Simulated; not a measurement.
Li:
```cif
data_Li8
_chemical_formula_sum 'Li8'
_space_group_name_H-M_alt 'P 1'
_space_group_IT_number 1
_cell_length_a 6.02301
_cell_length_b 6.02301
_cell_length_c 6.02301
_cell_angle_alpha 109.471
_cell_angle_beta 109.471
_cell_angle_gamma 109.471
loop_
_space_group_symop_operation_xyz
  'x, y, z'
loop_
_atom_site_label
_atom_site_type_symbol
_atom_site_fract_x
_atom_site_fract_y
_atom_site_fract_z
_atom_site_occupancy
Li1 Li 0.00150 0.50000 0.00000 1
Li2 Li 0.50000 0.00000 0.50150 1
Li3 Li 0.00000 0.00150 0.50000 1
Li4 Li 0.99850 0.99850 0.99850 1
Li5 Li 0.49850 0.49850 0.49850 1
Li6 Li 0.00000 0.50150 0.50000 1
Li7 Li 0.50000 0.00000 0.00150 1
Li8 Li 0.50150 0.50000 0.00000 1
```

Relaxed with r²SCAN.

Problem. Which orbitals make up the states near the Fermi level in plane-wave PAW r²SCAN?

Solution. Within 0.5 eV of the Fermi level: Li 2s 65 %, outside the projected shells 34 %. Projections are on Löwdin-orthogonalised atomic valence shells; empty p or d shells of many metals are not among them.

Problem. Tabulate the density of states.

Solution. States/eV per cell of 8 atoms, in 0.25 eV bins, energy from the Fermi level.

| E (eV) | total | Li 2s | Li 1s |
|---|---|---|---|
| -4.05 | 0.00 | 0.00 | 0.00 |
| -3.80 | 0.38 | 0.36 | 0.03 |
| -3.55 | 0.87 | 0.81 | 0.05 |
| -3.30 | 1.15 | 1.09 | 0.06 |
| -3.05 | 1.38 | 1.31 | 0.06 |
| -2.80 | 1.63 | 1.56 | 0.05 |
| -2.55 | 1.71 | 1.64 | 0.04 |
| -2.30 | 1.88 | 1.81 | 0.03 |
| -2.05 | 2.05 | 1.97 | 0.02 |
| -1.80 | 2.25 | 2.16 | 0.02 |
| -1.55 | 2.29 | 2.17 | 0.01 |
| -1.30 | 2.57 | 2.41 | 0.00 |
| -1.05 | 2.56 | 2.34 | 0.00 |
| -0.80 | 2.80 | 2.49 | 0.00 |
| -0.55 | 2.95 | 2.49 | 0.01 |
| -0.30 | 3.48 | 2.75 | 0.01 |
| -0.05 | 3.32 | 2.31 | 0.02 |
| 0.20 | 3.65 | 2.08 | 0.02 |
| 0.45 | 4.30 | 1.87 | 0.03 |
| 0.70 | 3.92 | 1.59 | 0.03 |
| 0.95 | 3.51 | 1.21 | 0.02 |
| 1.20 | 3.08 | 0.93 | 0.02 |
| 1.45 | 2.53 | 0.64 | 0.02 |
| 1.70 | 2.24 | 0.44 | 0.01 |
| 1.95 | 1.93 | 0.34 | 0.01 |
| 2.20 | 1.51 | 0.24 | 0.01 |
| 2.45 | 1.06 | 0.16 | 0.01 |
| 2.70 | 0.81 | 0.11 | 0.00 |
| 2.95 | 1.02 | 0.11 | 0.00 |
| 3.20 | 1.57 | 0.27 | 0.01 |
| 3.45 | 5.43 | 2.67 | 0.05 |
| 3.70 | 5.18 | 2.04 | 0.04 |
| 3.95 | 4.40 | 1.43 | 0.03 |
| 4.20 | 3.94 | 0.98 | 0.02 |
| 4.45 | 3.78 | 0.74 | 0.02 |
| 4.70 | 3.46 | 0.52 | 0.01 |

Space group I-43d (nearly bcc (W type)). The cell lies within 0.08 Å of space group Im-3m (bcc (W type)), so the lower symmetry may be a remainder of the relaxation. Symmetry was held in the r²SCAN relaxation.

Potentials: the later of the program's two PAW sets.
